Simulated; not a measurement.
Zr3Si2 (space group P4/mbm)

```
Zr3Si2
1.0
    7.06042     0.00000     0.00000
    0.00000     7.06042     0.00000
    0.00000     0.00000     3.65123
Zr Si
6 4
Direct
  0.17444   0.67444   0.50000
  0.82556   0.32556   0.50000
  0.32556   0.17444   0.50000
  0.67444   0.82556   0.50000
  0.00000   0.00000   0.00000
  0.50000   0.50000   0.00000
  0.62238   0.12238   0.00000
  0.37762   0.87762   0.00000
  0.87762   0.62238   0.00000
  0.12238   0.37762   0.00000
```

E(V) scan at fixed shape, V₀ the volume above. The atoms relax within the cell's symmetry.

Method: PBEsol (plane waves to 420 eV, PAW, scalar-relativistic). k mesh 7×7×13 (Γ-centred), Fermi-Dirac smearing 0.05 eV. Energies are smeared free energies. Stress and pressure are positive under compression. With the shape held, the modulus is that of even scaling; a crystal free to change shape is softer. This structure of Zr3Si2 comes from the Materials Project and wasn't matched to a measured cell, so whether it has been observed is unchecked. Zr3Si2 is run without spin polarisation. Zr3Si2 was relaxed with its symmetry unable to fall. The zero of ΔE is the relaxed starting cell. The last digit holds for this mesh only.

| V (Å³/atom) | ΔE (meV/atom) |
|---|---|
| 17.109 | 32.3 |
| 17.291 | 22.0 |
| 17.473 | 13.9 |
| 17.655 | 7.7 |
| 17.837 | 3.4 |
| 18.019 | 0.8 |
| 18.201 | 0.0 |
| 18.383 | 0.8 |
| 18.565 | 3.1 |
| 18.747 | 6.9 |
| 18.929 | 12.1 |
| 19.111 | withheld |
| 19.293 | 26.4 |

Problem. Fit a third-order Birch-Murnaghan form (E₀, V₀, B₀, B₀′ free) to the given rows and predict ΔE at V = 19.111.

Solution. Least squares on the 12 given rows: ΔE = E₀ + (9V₀B₀/16)·y²·[2 + (B₀′ − 4)y], y = (V₀/V)^(2/3) − 1, with V₀ = 18.202 Å³/atom, B₀ = 142.4 GPa (160.2 GPa = 1 eV/Å³; the term in eV is multiplied by 1000), B₀′ = 3.90, E₀ = 0.00 meV/atom; root-mean-square residual 0.02 meV/atom. At 19.111 the fit gives 18.6 meV/atom; the calculation gives 18.6 meV/atom, the same to the digits shown. For the pressure the fit gives -6.3 GPa against the computed -6.3 GPa.

(Under strain, the slope of the energy per volume gives the stress and its curvature an elastic modulus.)
